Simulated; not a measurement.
A starting guess for Se:

```yaml
crystal:
  lattice:
    - [3.77293, 0.00000, 0.00000]
    - [-1.88647, 3.26745, 0.00000]
    - [0.00000, 0.00000, 5.01336]
  atoms:
    - { symbol: Se, position: [0.26360, 0.00000, 0.33333] }
    - { symbol: Se, position: [0.00000, 0.26360, 0.66667] }
    - { symbol: Se, position: [0.73640, 0.73640, 0.00000] }
```

Q: What pressure and largest force component does PBEsol (plane waves, PAW) find here?

A: 10.0 GPa and 0.43 eV/Å.

Q: Cell and atoms are relaxed under the start's symmetry. What changes?

A: The volume grows by 17.0 % and the energy changes by -75 meV/atom; space group P3_121. Structure at the end of this first relaxation, on a coarse k-mesh:
```yaml
crystal:
  lattice:
    - [4.03800, 0.00000, 0.00000]
    - [-2.01900, 3.49701, 0.00000]
    - [0.00000, 0.00000, 5.12200]
  atoms:
    - { symbol: Se, position: [0.24871, 0.00000, 0.33333] }
    - { symbol: Se, position: [0.00000, 0.24871, 0.66667] }
    - { symbol: Se, position: [0.75129, 0.75129, 0.00000] }
```

The PBEsol relaxation kept the symmetry of its start; its stability against distortions is not shown here.

Potentials: the later of the program's two PAW sets.
